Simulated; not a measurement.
The relaxed structure here is a generated cell of Pd: the first start was made by placing the elements on the sites of a structure type, and the end was not matched to a known phase here, so it may be hypothetical. Known forms of Pd include space group No. 225.

The end point of a relaxation of Pd. Method: PBEsol (plane waves to 420 eV, PAW, scalar-relativistic).

```cif
data_Pd4
_chemical_formula_sum 'Pd4'
_space_group_name_H-M_alt 'P 1'
_space_group_IT_number 1
_cell_length_a 2.73373
_cell_length_b 2.73373
_cell_length_c 9.01465
_cell_angle_alpha 90.000
_cell_angle_beta 90.000
_cell_angle_gamma 120.000
loop_
_space_group_symop_operation_xyz
  'x, y, z'
loop_
_atom_site_label
_atom_site_type_symbol
_atom_site_fract_x
_atom_site_fract_y
_atom_site_fract_z
_atom_site_occupancy
Pd1 Pd 0.00000 0.00000 0.00000 1
Pd2 Pd 0.00000 0.00000 0.50000 1
Pd3 Pd 0.33333 0.66667 0.25000 1
Pd4 Pd 0.66667 0.33333 0.75000 1
```

Q: Find the space group and the Wyckoff positions (tolerance 0.01 Å).

A: Space group P6₃/mmc (No. 194); a = 2.734 Å, b = 2.734 Å, c = 9.015 Å, α = 90.00°, β = 90.00°, γ = 120.00°

```
atom  site  symmetry       x       y       z
----  ----  --------  ------  ------  ------
Pd      2a      -3m.  0.0000  0.0000  0.0000
Pd      2c      -6m2  0.3333  0.6667  0.2500
```

This is the AFLOW prototype A_hP4_194_ac (A3', as in La).

Q: Give the shortest distances between elements (the closest pairs, up to four, under 3.6 Å).

A: Pd–Pd 2.73 Å.

```yaml
volume_per_atom: 14.59 Å³
band_gap: zero (metallic)
Density of states at the Fermi level: about 2.5 states/eV/atom (0.05 eV Fermi–Dirac broadening, 19×19×5 k-mesh)
```

The calculation was not spin-polarised, so it does not test for magnetism, to which Pd is close.

The run could not lose the symmetry of its start; a randomly shaken copy of 8 atoms returns to this structure.

All atoms sit on sites fixed by symmetry, so only the cell could relax.
